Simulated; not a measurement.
The cell is COD entry 1509571, as deposited and not checked against the literature; nothing was relaxed.

Input and log of a run on Zr$_{3}$Ag: DFT, PBE, all-electron LAPW, scalar-relativistic.

```yaml
crystal:
  lattice:
    - [4.566, 0.0, 0.0]
    - [0.0, 4.566, 0.0]
    - [0.0, 0.0, 3.986]
  atoms:
    - { symbol: Zr, position: [0.5, 0.5, 0.0] }
    - { symbol: Zr, position: [0.0, 0.5, 0.5] }
    - { symbol: Zr, position: [0.5, 0.0, 0.5] }
    - { symbol: Ag, position: [0.0, 0.0, 0.0] }
kpoints:
  mp_grid: { grid: [9, 9, 10] }
  band_path:
    path:
      - [0.0, 0.0, 0.0]
      - [0.0, 0.5, 0.0]
      - [0.5, 0.5, 0.0]
      - [0.0, 0.0, 0.0]
      - [0.0, 0.0, 0.5]
      - [0.0, 0.5, 0.5]
      - [0.5, 0.5, 0.5]
      - [0.0, 0.0, 0.5]
      - [0.0, 0.5, 0.0]
    npoints: 8
scf:
  occupations: { method: fermi_dirac, width: 0.08 }
hamiltonian:
  xc: pbe
  pseudopotentials: { kind: all_electron, lapw: { basis_error: 0.001 } }
output:
  forces: true
  stress: true
  eigenvalues: true
  populations: true
  dos: { projected: true, de: 0.2, e_range: [-14, 8] }
```

What the program printed:

```
Zr: projections on atomic orbitals take those of the free atom 1s2 2s2 2p6 3s2 3p6 3d10 4s2 4p6 4d2 5s2, of charge +0.00 (hamiltonian.pseudopotentials.projection_atoms)
Ag: projections on atomic orbitals take those of the free atom 1s2 2s2 2p6 3s2 3p6 3d10 4s2 4p6 4d10 5s1, of charge +0.00 (hamiltonian.pseudopotentials.projection_atoms)
LAPW: plane waves up to 7.272 Å⁻¹, error target 1.0e-3 eV per atom; small_component_spin mean_spin; Zr in spheres of 1.472 Å, 28 of its electrons in bands, Dirac shells []; Ag in spheres of 1.558 Å, 19 of its electrons in bands, Dirac shells []
Engine: dft
Pseudopotentials: kind: all_electron
Pseudopotential: Zr, LAPW, valence charge 28, Koelling and Harmon's equation, gaussian nucleus
Pseudopotential: Ag, LAPW, valence charge 19, Koelling and Harmon's equation, gaussian nucleus
Functional definition: PBE
  parameter kappa = 0.804
  parameter beta = 0.06672455060314922
  exchange = pbe_x(kappa = kappa, mu = beta*pi^2/3)
  correlation = pbe_c(beta = beta)
Crystal: 4 atoms, lattice volume = 83.102 Å³
Basis set: ecut = 201.45406740361685 eV, 545 PW (Γ), exchange–correlation at level 2
Bands: 62, of which v1, the nominal top of the filled ones, is band 52 counted from 1 (51 counted from 0)
Symmetry: 16 space group operations
Space group: P4/mmm (ITA 123), of the structure as read, at distance tolerance 4.4e-5 Å
k-points: 90 of 810
Non-local potential: Zr, projectors of the file, none
Non-local potential: Ag, projectors of the file, none
Initial density: superposition of atomic densities (chi_scale 0.1, normalization cell, long waves kept (reshape's long-wave potential 0.00 eV rms))
Initial wavefunctions: plane waves of lowest kinetic energy (no species holds an atomic orbital)
Functional: x = pbe(κ = 0.804, μ = 0.2195149727645171), c = pbe(β = 0.06672455060314922)
iter 1 solved again at ethr=5.64e-3 eV; its pass at ethr=1.00e-1 eV (dr2=5.81e0 eV) is discarded
SCF iter   1: F=—  HF=-438440.058222 eV  |F-HF|=—  |Δ(HF+E_count)|=         —  Δρ=4.50e-2  dr2=5.81e0  ethr=5.64e-3  ⟨swp⟩=2.0  Hψ=35010  notcnv=0
preconditioner: auto → Kerker (q_TF=auto, 2.828 Å⁻¹)  [metal: Δε(μ)=0.011 eV  Ē_g=4.853 eV  σ=0.080 eV  W_gap=0.03  n_scr=30 (ndim 8)  ℏωp=19.5 eV  f_vac=0.000  D(μ)=4.91/eV (n_scr^D=48)]
SCF iter   2: F=—  HF=-438440.985582 eV  |F-HF|=—  |Δ(HF+E_count)|=   9.27e-1  Δρ=2.57e-2  dr2=1.26e0  ethr=5.64e-3  ⟨swp⟩=3.0  Hψ=15995  notcnv=0
SCF iter   3: F=—  HF=-438437.670404 eV  |F-HF|=—  |Δ(HF+E_count)|=    3.32e0  Δρ=1.16e-2  dr2=1.84e-1  ethr=1.22e-3  ⟨swp⟩=2.9  Hψ=17132  notcnv=0
SCF iter   4: F=—  HF=-438437.597402 eV  |F-HF|=—  |Δ(HF+E_count)|=         —  Δρ=8.29e-3  dr2=1.98e-1  ethr=1.78e-4  ⟨swp⟩=3.0  Hψ=17666  notcnv=0
the basis was enlarged: its passes take 809.4 KiB over the memory plan, 1 of 1 planned eigensolver slots
SCF iter   5: F=—  HF=-438437.536153 eV  |F-HF|=—  |Δ(HF+E_count)|=   6.12e-2  Δρ=5.32e-3  dr2=8.77e-2  ethr=1.78e-4  ⟨swp⟩=2.0  Hψ=14874  notcnv=0
SCF iter   6: F=—  HF=-438437.512619 eV  |F-HF|=—  |Δ(HF+E_count)|=   2.35e-2  Δρ=2.30e-3  dr2=1.20e-2  ethr=8.52e-5  ⟨swp⟩=2.0  Hψ=16944  notcnv=0
iter 7 solved again at ethr=6.20e-7 eV; its pass at ethr=1.17e-5 eV (dr2=6.39e-4 eV) is discarded
SCF iter   7: F=—  HF=-438437.505624 eV  |F-HF|=—  |Δ(HF+E_count)|=   7.00e-3  Δρ=6.87e-4  dr2=6.38e-4  ethr=6.20e-7  ⟨swp⟩=2.0  Hψ=28556  notcnv=0
SCF iter   8: F=—  HF=-438437.505489 eV  |F-HF|=—  |Δ(HF+E_count)|=   1.35e-4  Δρ=2.92e-4  dr2=9.46e-5  ethr=6.20e-7  ⟨swp⟩=2.0  Hψ=17022  notcnv=0
SCF iter   9: F=—  HF=-438437.505494 eV  |F-HF|=—  |Δ(HF+E_count)|=   4.84e-6  Δρ=1.11e-4  dr2=1.92e-5  ethr=9.19e-8  ⟨swp⟩=2.0  Hψ=17022  notcnv=0
SCF iter  10: F=—  HF=-438437.505491 eV  |F-HF|=—  |Δ(HF+E_count)|=   2.48e-6  Δρ=2.97e-5  dr2=1.36e-6  ethr=1.86e-8  ⟨swp⟩=2.0  Hψ=17022  notcnv=0
SCF iter  11: F=—  HF=-438437.505491 eV  |F-HF|=—  |Δ(HF+E_count)|=   1.16e-7  Δρ=1.88e-5  dr2=6.79e-7  ethr=1.32e-9  ⟨swp⟩=2.0  Hψ=17022  notcnv=0
SCF iter  12: F=—  HF=-438437.505491 eV  |F-HF|=—  |Δ(HF+E_count)|=   1.24e-7  Δρ=3.85e-6  dr2=1.43e-8  ethr=6.59e-10  ⟨swp⟩=2.0  Hψ=17022  notcnv=0
SCF iter  13: F=-438437.505491 eV  HF=-438437.505491 eV  |F-HF|=8.33e-8  |Δ(HF+E_count)|=   2.47e-8  Δρ=3.85e-6  dr2=4.48e-8  ethr=1.39e-11  ⟨swp⟩=3.0  Hψ=17811  notcnv=0
SCF 1 converged in 13 iterations: F = -438437.505491 eV  dr2 = 4.48e-8
NSCF: frozen V_eff on 65 k-points
SCF converged after 13 iterations
Free energy (F): -438437.505491 eV
Harris-Foulkes:  -438437.505491 eV  (|F-HF|=8.33e-8)
Internal energy: -438437.384472 eV  (E = F + TS)
E sigma→0 (E₀):  -438437.444981 eV
Entropy (-TS):   -0.121019 eV (-30.255 meV/atom)
Fermi energy:    17.049433 eV
--- Per-component energies (eV) ---
  E_band       = -10255.163529
  E_kinetic    = 454701.111133
  E_xc         = -13400.596092
  E_electrostatic = -879737.899512  (all electrons and nuclei)
  E_smearing   = -0.121019  (= −TS)
  E_closure    = 0.000000  (closes the sum)
  E_atoms      = -438413.019168  (free atoms, spherical and without spin; not in F)
  Σ components = -438437.505491   (vs F -438437.505491, Δ=0.00e0)
  Basis errors (estimates in eV, not in F): energy 2.0e-4 per atom: plane waves 1.7e-4 (9.1e-5 summed), levels above the bands 7.5e-32, relativity 5.6e-8, radial functions 3.1e-5, core shells 1.6e-7; eigenvalues (radial functions only) 1.1e-6; not estimated: angular momenta, meshes, grids; target (lapw.basis_error) 1.0e-3; muffin-tin radii Zr 1.472 Å, Ag 1.558 Å
--- Forces (eV/Å), atoms counted from 1 ---
  atom   1  Zr    -0.00000000     0.00000000     0.00000000
  atom   2  Zr     0.00000000    -0.00000000     0.00000000
  atom   3  Zr     0.00000000     0.00000000     0.00000000
  atom   4  Ag     0.00000000     0.00000000     0.00000000
  max |Σ_I F_I| component: 3.45e-31 eV/Å
--- Stress (GPa, compression-positive) ---
        2.340127       0.000000       0.000000
        0.000000       2.340127       0.000000
        0.000000       0.000000       4.771570
  P = ⅓ Tr σ = 3.1506 GPa (31.506 kbar)
--- Band table (eV; the first three rows and the last of 90) ---
  k-point 0: bands = ["-294.3151", "-294.3151", "-294.3119", "-294.3119", "-294.3055", "-294.3055", "-294.0281", "-294.0281", "-294.0085", "-151.4719", "-151.4719", "-151.4648", "-151.4648", "-151.4641", "-151.4641", "-151.4635", "-151.4635", "-151.4573", "-151.4573", "-151.1848", "-151.1842", "-151.1728", "-151.1616", "-151.1616", "-75.3159", "-38.7554", "-38.7478", "-38.7478", "-31.5131", "-31.3801", "-31.1214", "-9.9372", "-9.9372", "-9.8256", "-9.4340", "-9.3991", "-9.3991", "-8.9372", "-8.9372", "-8.9105", "10.9107", "11.6814", "11.7764", "12.0052", "12.0276", "12.0276", "13.5425", "16.1409", "16.1831", "16.1831", "16.2197", "16.8722", "19.1894", "19.1894", "20.3082", "20.3082", "20.5668", "20.9960", "21.3534", "22.0661", "22.6459", "22.7034"]
  k-point 1: bands = ["-294.3151", "-294.3151", "-294.3119", "-294.3119", "-294.3055", "-294.3055", "-294.0281", "-294.0281", "-294.0085", "-151.4719", "-151.4719", "-151.4648", "-151.4648", "-151.4641", "-151.4641", "-151.4635", "-151.4635", "-151.4573", "-151.4573", "-151.1848", "-151.1842", "-151.1728", "-151.1616", "-151.1616", "-75.3159", "-38.7555", "-38.7478", "-38.7478", "-31.5089", "-31.3798", "-31.1252", "-9.9204", "-9.9204", "-9.8133", "-9.4403", "-9.3975", "-9.3975", "-8.9579", "-8.9579", "-8.9380", "11.0437", "11.7358", "11.8195", "12.0255", "12.0509", "12.0509", "13.6601", "16.1455", "16.2088", "16.2088", "16.3170", "16.7876", "18.7948", "18.7948", "20.4308", "20.5927", "20.5927", "21.0058", "21.0200", "21.9678", "22.5845", "22.6485"]
  k-point 2: bands = ["-294.3151", "-294.3151", "-294.3119", "-294.3119", "-294.3055", "-294.3055", "-294.0281", "-294.0281", "-294.0085", "-151.4719", "-151.4719", "-151.4648", "-151.4648", "-151.4641", "-151.4641", "-151.4635", "-151.4635", "-151.4573", "-151.4573", "-151.1848", "-151.1842", "-151.1728", "-151.1616", "-151.1616", "-75.3159", "-38.7559", "-38.7478", "-38.7478", "-31.4976", "-31.3791", "-31.1355", "-9.8733", "-9.8733", "-9.7765", "-9.4568", "-9.3920", "-9.3920", "-9.0167", "-9.0167", "-9.0142", "11.4271", "11.8879", "11.9306", "12.0799", "12.1148", "12.1148", "13.9899", "16.1583", "16.2625", "16.2625", "16.4884", "16.6088", "18.2295", "18.2295", "20.0949", "20.3573", "20.6231", "20.6231", "21.0306", "21.6466", "22.2215", "22.6552"]
  k-point 89: bands = ["-294.3151", "-294.3151", "-294.3119", "-294.3119", "-294.3055", "-294.3055", "-294.0281", "-294.0281", "-294.0085", "-151.4719", "-151.4719", "-151.4648", "-151.4648", "-151.4641", "-151.4641", "-151.4635", "-151.4635", "-151.4573", "-151.4573", "-151.1848", "-151.1842", "-151.1728", "-151.1616", "-151.1616", "-75.3159", "-38.7566", "-38.7479", "-38.7478", "-31.4217", "-31.4191", "-31.1652", "-10.1691", "-9.8836", "-9.8814", "-9.7759", "-9.2634", "-9.2196", "-8.9515", "-8.9501", "-8.8119", "11.8360", "11.8408", "11.9261", "12.3342", "12.4897", "13.1427", "15.2497", "15.3431", "15.8982", "17.1148", "17.4628", "17.8176", "17.8262", "18.4455", "18.4553", "18.7423", "20.1385", "20.4049", "20.5111", "20.6463", "21.1826", "22.5579"]
--- Löwdin populations: 4 sites ---
  site symbol       q [e]
     0     Zr     40.0911
     1     Zr     40.0057
     2     Zr     40.0057
     3     Ag     46.5648
  spilling = 0.001992 (of n_electrons = 167.000000)
```

Spin polarisation is left out, and whether a magnetic state lies lower isn't shown here.

Run time: the run behind this (4 atoms in its input) needed 1.9 min of wall time on one thread (processor not recorded). The program was a development build.
